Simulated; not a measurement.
A run. Input:

Input:
```yaml
crystal:
  lattice:
    - [3.5509360186, 0.0, 0.0]
    - [-1.7754680093, 3.0752007993, 0.0]
    - [0.0, 0.0, 5.9102653694]
  atoms:
    - { symbol: Ga, position: [0.0, 0.0, 0.4666654841] }
    - { symbol: Ga, position: [0.6666666667, 0.3333333333, 0.0391220876] }
    - { symbol: P, position: [0.0, 0.0, 0.8707447271] }
    - { symbol: N, position: [0.6666666667, 0.3333333333, 0.3734677013] }
kpoints:
  mp_grid: { grid: [13, 13, 7] }
basis: { xc_grid: 2 }
hamiltonian:
  xc: pbe
  pseudopotentials: { paw: { folder: ./paw }, kind: paw }
scf:
  occupations: { method: gaussian, width: 0.05 }
relax:
  f_tol: 0.01
  max_steps: 60
  cell: { stress_tol: 0.015 }
output: { eigenvalues: true }
```

Output (shortened):

```
Pseudopotential: Ga, paw, valence charge 13
Pseudopotential: P, paw, valence charge 5
Pseudopotential: N, paw, valence charge 5
Functional definition: PBE
Crystal: 4 atoms, lattice volume = 64.539 Å³
Basis set: ecut = 420 eV, 1285 PW (Γ), exchange–correlation on 48×48×80 points (8 copies of the dense FFT grid, shifted against one another)
Bands: 22, of which v1, the nominal top of the filled ones, is band 18 counted from 1 (17 counted from 0)
Symmetry: 6 space group operations
Space group: P3m1 (ITA 156), of the structure as read, at distance tolerance 4.0e-5 Å
k-points: 126 of 1183 (time reversal used)
SCF iter   1: F=—  HF=-8707.408983 eV  |F-HF|=—  |Δ(HF+E_count)|=         —  Δρ=6.43e-2  dr2=3.20e0  ethr=3.10e-3  ⟨swp⟩=6.5  Hψ=14675  notcnv=0
preconditioner: auto → Resta (q_TF=auto, 2.475 Å⁻¹)
SCF iter   2: F=—  HF=-8706.690212 eV  |F-HF|=—  |Δ(HF+E_count)|=   7.19e-1  Δρ=3.45e-2  dr2=9.88e-1  ethr=3.10e-3  ⟨swp⟩=2.8  Hψ=4698  notcnv=0
SCF iter   3: F=—  HF=-8706.456405 eV  |F-HF|=—  |Δ(HF+E_count)|=   2.34e-1  Δρ=1.47e-2  dr2=1.67e-1  ethr=2.74e-3  ⟨swp⟩=3.2  Hψ=5092  notcnv=0
SCF iter   4: F=—  HF=-8706.420368 eV  |F-HF|=—  |Δ(HF+E_count)|=   3.60e-2  Δρ=4.16e-3  dr2=1.31e-2  ethr=4.65e-4  ⟨swp⟩=3.0  Hψ=6270  notcnv=0
SCF iter   5: F=—  HF=-8706.422079 eV  |F-HF|=—  |Δ(HF+E_count)|=   1.71e-3  Δρ=1.52e-3  dr2=1.82e-3  ethr=3.65e-5  ⟨swp⟩=2.3  Hψ=5259  notcnv=0
SCF iter   6: F=—  HF=-8706.423209 eV  |F-HF|=—  |Δ(HF+E_count)|=   1.13e-3  Δρ=5.95e-4  dr2=2.26e-4  ethr=5.06e-6  ⟨swp⟩=2.0  Hψ=5060  notcnv=0
SCF iter   7: F=—  HF=-8706.423096 eV  |F-HF|=—  |Δ(HF+E_count)|=   1.13e-4  Δρ=2.24e-4  dr2=2.57e-5  ethr=6.29e-7  ⟨swp⟩=2.0  Hψ=5037  notcnv=0
SCF iter   8: F=—  HF=-8706.423128 eV  |F-HF|=—  |Δ(HF+E_count)|=   3.22e-5  Δρ=7.62e-5  dr2=2.99e-6  ethr=7.13e-8  ⟨swp⟩=2.0  Hψ=5033  notcnv=0
SCF iter  10: F=-8706.423135 eV  HF=-8706.423135 eV  |F-HF|=2.10e-8  |Δ(HF+E_count)|=   3.63e-7  Δρ=9.73e-6  dr2=5.93e-8  ethr=2.78e-10  ⟨swp⟩=5.3  Hψ=15926  notcnv=0
SCF 1 converged in 10 iterations: F = -8706.423135 eV  dr2 = 5.93e-8
relax step   1: F+E_penalty+E_count = -8706.42313494 eV  Δ(F+E_penalty+E_count) = +0.000e0 eV  max|allowed force component| = 5.618e-2 eV/Å  Δτ_max = 0.0000 Å  P = -0.054 GPa  Ω = 64.539 Å³  (10 SCF iters, dr2 threshold 1.00e-7 eV, accepted)
Crystal: 4 atoms, lattice volume = 64.534 Å³
iter 1 solved again at ethr=1.83e-7 eV; its pass at ethr=3.10e-3 eV (dr2=6.58e-5 eV) is discarded
SCF iter   1: F=—  HF=-8706.423404 eV  |F-HF|=—  |Δ(HF+E_count)|=         —  Δρ=4.56e-4  dr2=7.07e-5  ethr=1.83e-7  ⟨swp⟩=2.3  Hψ=15144  notcnv=0
preconditioner: auto → LDOS
SCF iter   2: F=—  HF=-8706.423417 eV  |F-HF|=—  |Δ(HF+E_count)|=   1.36e-5  Δρ=2.34e-4  dr2=1.09e-4  ethr=1.83e-7  ⟨swp⟩=2.1  Hψ=5052  notcnv=0
SCF iter   3: F=—  HF=-8706.423394 eV  |F-HF|=—  |Δ(HF+E_count)|=   2.36e-5  Δρ=7.43e-5  dr2=1.36e-5  ethr=1.83e-7  ⟨swp⟩=2.8  Hψ=5357  notcnv=0
SCF iter   4: F=—  HF=-8706.423390 eV  |F-HF|=—  |Δ(HF+E_count)|=   3.29e-6  Δρ=1.32e-5  dr2=3.08e-7  ethr=3.77e-8  ⟨swp⟩=2.0  Hψ=3378  notcnv=0
SCF iter   5: F=-8706.423390 eV  HF=-8706.423390 eV  |F-HF|=6.49e-8  |Δ(HF+E_count)|=   6.40e-8  Δρ=7.39e-6  dr2=2.62e-8  ethr=5.48e-10  ⟨swp⟩=6.9  Hψ=13346  notcnv=0
SCF 2 converged in 5 iterations: F = -8706.423390 eV  dr2 = 2.62e-8
relax step   2: F+E_penalty+E_count = -8706.42339016 eV  Δ(F+E_penalty+E_count) = -2.552e-4 eV  max|allowed force component| = 2.049e-2 eV/Å  Δτ_max = 0.0028 Å  P = -0.015 GPa  Ω = 64.534 Å³  energy of the carried Pulay correction = +3.805e-6 eV  (5 SCF …
Crystal: 4 atoms, lattice volume = 64.530 Å³
iter 1 solved again at ethr=6.81e-8 eV; its pass at ethr=3.10e-3 eV (dr2=2.45e-5 eV) is discarded
SCF iter   1: F=—  HF=-8706.423428 eV  |F-HF|=—  |Δ(HF+E_count)|=         —  Δρ=2.54e-4  dr2=2.61e-5  ethr=6.81e-8  ⟨swp⟩=2.7  Hψ=14877  notcnv=0
preconditioner: auto → LDOS
SCF iter   2: F=—  HF=-8706.423436 eV  |F-HF|=—  |Δ(HF+E_count)|=   7.63e-6  Δρ=1.50e-4  dr2=4.90e-5  ethr=6.81e-8  ⟨swp⟩=2.1  Hψ=5056  notcnv=0
SCF iter   3: F=—  HF=-8706.423424 eV  |F-HF|=—  |Δ(HF+E_count)|=   1.15e-5  Δρ=3.87e-5  dr2=3.38e-6  ethr=6.81e-8  ⟨swp⟩=2.0  Hψ=4883  notcnv=0
SCF iter   4: F=—  HF=-8706.423424 eV  |F-HF|=—  |Δ(HF+E_count)|=   8.40e-7  Δρ=5.95e-6  dr2=5.06e-8  ethr=9.40e-9  ⟨swp⟩=2.0  Hψ=3390  notcnv=0
SCF iter   5: F=-8706.423424 eV  HF=-8706.423424 eV  |F-HF|=2.44e-8  |Δ(HF+E_count)|=   9.65e-9  Δρ=4.88e-6  dr2=1.33e-8  ethr=7.29e-11  ⟨swp⟩=6.3  Hψ=13788  notcnv=0
SCF 3 converged in 5 iterations: F = -8706.423424 eV  dr2 = 1.33e-8
relax step   3: F+E_penalty+E_count = -8706.42342359 eV  Δ(F+E_penalty+E_count) = -3.343e-5 eV  max|allowed force component| = 1.625e-3 eV/Å  Δτ_max = 0.0015 Å  P = +0.000 GPa  Ω = 64.530 Å³  energy of the carried Pulay correction = +6.668e-6 eV  (5 SCF …
Crystal: 4 atoms, lattice volume = 64.530 Å³
iter 1 solved again at ethr=2.21e-7 eV; its pass at ethr=3.10e-3 eV (dr2=7.96e-5 eV) is discarded
SCF iter   1: F=—  HF=-8706.423418 eV  |F-HF|=—  |Δ(HF+E_count)|=         —  Δρ=6.29e-6  dr2=1.18e-8  ethr=2.21e-7  ⟨swp⟩=4.0  Hψ=22049  notcnv=0
preconditioner: auto → LDOS
SCF iter   2: F=—  HF=-8706.423419 eV  |F-HF|=—  |Δ(HF+E_count)|=   9.02e-7  Δρ=7.17e-6  dr2=2.68e-8  ethr=3.28e-11  ⟨swp⟩=3.7  Hψ=7339  notcnv=0
SCF iter   3: F=—  HF=-8706.423419 eV  |F-HF|=—  |Δ(HF+E_count)|=   1.94e-8  Δρ=1.17e-6  dr2=7.85e-10  ethr=3.28e-11  ⟨swp⟩=2.0  Hψ=5041  notcnv=0
SCF iter   4: F=—  HF=-8706.423419 eV  |F-HF|=—  |Δ(HF+E_count)|=  1.29e-10  Δρ=4.38e-7  dr2=1.30e-10  ethr=2.18e-12  ⟨swp⟩=2.4  Hψ=4321  notcnv=0
SCF iter   5: F=—  HF=-8706.423419 eV  |F-HF|=—  |Δ(HF+E_count)|=  1.82e-12  Δρ=1.89e-7  dr2=4.89e-11  ethr=1.00e-12  ⟨swp⟩=2.0  Hψ=3434  notcnv=0
SCF iter   6: F=—  HF=-8706.423419 eV  |F-HF|=—  |Δ(HF+E_count)|=  1.09e-11  Δρ=9.02e-8  dr2=6.53e-12  ethr=1.00e-12  ⟨swp⟩=1.0  Hψ=2772  notcnv=0
SCF iter   7: F=-8706.423419 eV  HF=-8706.423419 eV  |F-HF|=0.00e0  |Δ(HF+E_count)|=  3.64e-12  Δρ=1.38e-8  dr2=3.74e-13  ethr=1.00e-12  ⟨swp⟩=7.0  Hψ=14303  notcnv=0
SCF 4 converged in 7 iterations: F = -8706.423419 eV  dr2 = 3.74e-13
relax step   4: F+E_penalty+E_count = -8706.42341871 eV  Δ(F+E_penalty+E_count) = +4.877e-6 eV  max|allowed force component| = 1.618e-3 eV/Å  Δτ_max = 0.0000 Å  P =  0.000 GPa  Ω = 64.530 Å³  stress off target by 3.96e-3 GPa  SCF on the basis re-selected at …
basis re-selected at this cell: Δ(F+E_penalty+E_count) = +4.877e-6 eV, ΔP =  0.000 GPa vs the last step
the relaxation is at rest under the 6 symmetry operations that the run kept from its start: a minimum is not shown …
SCF converged after 7 iterations
Free energy (F): -8706.423419 eV
Harris-Foulkes:  -8706.423419 eV  (|F-HF|=0.00e0)
Internal energy: -8706.422777 eV  (E = F + TS)
E sigma→0 (E₀):  -8706.423098 eV
Entropy (-TS):   -0.000642 eV (-0.161 meV/atom)
Fermi energy:    8.614883 eV
--- Per-component energies (eV) ---
  E_band       = -89.617702
  E_kinetic    = 417.764408
  E_local      = -3287.535920  (includes V_loc(G=0)·N_el)
  E_nonlocal   = -115.052020
  E_hartree    = 1995.586152
  E_xc         = -257.757233
  E_vxc        = -246.807580  (∫ρ·V_xc dr)
  E_paw        = -4673.154107  (= ΣΔE_a)
  E_vpaw       = -849.159275  (= ΣTr[D̂ρ^β])
  E_aug_tail   = 0.000365  (compensation charges beyond the density's cutoff)
  E_ewald      = -2786.274421
  E_smearing   = -0.000642  (= −TS)
  E_closure    = 0.000000  (closes the sum)
  Σ components = -8706.423419   (vs F -8706.423419, Δ=0.00e0)
  [band-id]    e_kinetic+e_local+e_nonlocal+2·e_hartree+e_vxc+e_vpaw+e_augmentation_tail = -89.617718   (vs E_band -89.617702, Δ=-1.61e-5)
--- Forces (eV/Å), atoms counted from 1 ---
  atom   1  Ga     0.00000000     0.00000000    -0.00117548
  atom   2  Ga     0.00000000     0.00000000     0.00161749
  atom   3  P      0.00000000     0.00000000     0.00059165
  atom   4  N      0.00000000     0.00000000    -0.00103434
  max |Σ_I F_I| component: 6.79e-7 eV/Å
--- Stress (GPa, compression-positive) ---
        0.001341       0.000000       0.000000
        0.000000       0.001341       0.000000
        0.000000       0.000000      -0.003956
  P = ⅓ Tr σ = -0.0004 GPa (-0.004 kbar)
--- Band table (eV; the first three rows and the last of 126) ---
  k-point 0: bands = ["-7.4604", "-6.6818", "-6.6818", "-6.6077", "-6.6032", "-6.6032", "-6.1701", "-6.1701", "-6.0247", "-6.0247", "-5.9259", "-3.3648", "1.0403", "6.0332", "6.0332", "7.2029", "7.4904", "8.7682", "8.7682", "12.2788", "13.5487", "13.5487"]
  k-point 1: bands = ["-7.4563", "-6.6818", "-6.6818", "-6.6032", "-6.6032", "-6.5978", "-6.1700", "-6.1700", "-6.0247", "-6.0247", "-5.9035", "-3.5002", "1.3173", "6.0461", "6.0461", "6.3731", "8.1823", "8.7425", "8.7425", "12.3744", "13.5837", "13.5837"]
  k-point 2: bands = ["-7.4472", "-6.6818", "-6.6818", "-6.6035", "-6.6035", "-6.5763", "-6.1697", "-6.1697", "-6.0249", "-6.0249", "-5.8434", "-3.7872", "2.0336", "5.3174", "6.0757", "6.0757", "8.6841", "8.6841", "8.8383", "12.4540", "13.0392", "13.6846"]
  k-point 125: bands = ["-7.3890", "-6.7119", "-6.6600", "-6.6219", "-6.5770", "-6.2914", "-6.2211", "-6.1215", "-6.0568", "-6.0440", "-4.7558", "-1.3055", "1.3638", "1.6969", "3.5408", "4.4500", "5.6003", "6.4946", "11.0506", "11.6819", "12.2481", "13.3933"]
--- Relaxed structure (3 steps of the walk, 3 accepted, 1 SCFs on fresh bases) ---
  F+E_penalty+E_count = -8706.42341871 eV   max|allowed force component| = 1.618e-3 eV/Å   (the final SCF, on the basis selected at the relaxed cell)
  cell:  # Å, volume = 64.5297 Å³
    - [3.553030056015851, 0.0, -3.346184622067706e-19]
    - [-1.7765150280079256, 3.0770142889193743, 1.673092311033853e-19]
    - [-5.569472101975409e-19, 0.0, 5.902435555615621]
  atoms:
    - { symbol: Ga, position: [-3.6878389191553455e-17, 0.0, 0.46727026397068944] }
    - { symbol: Ga, position: [0.6666666666666666, 0.33333333333333326, 0.03842649095889898] }
    - { symbol: P, position: [-3.697513050514924e-17, 0.0, 0.8708961208217744] }
    - { symbol: N, position: [0.6666666666666666, 0.33333333333333326, 0.37340712434863715] }
```

Cost: roughly 2.1 core-minutes on shared cores.

The start of the workflow was typed in or built on a structure type; neither database checked (COD, Materials Project) lists it. Its standing as an ambient phase is unchecked. Symmetry was held in the PBE relaxation; whether a distortion lowers the energy is not shown. Scalar-relativistic: spin–orbit coupling is off unless named, which matters more the heavier the elements.

Potentials: the earlier of the program's two PAW sets.

The program is a plane-wave DFT code.
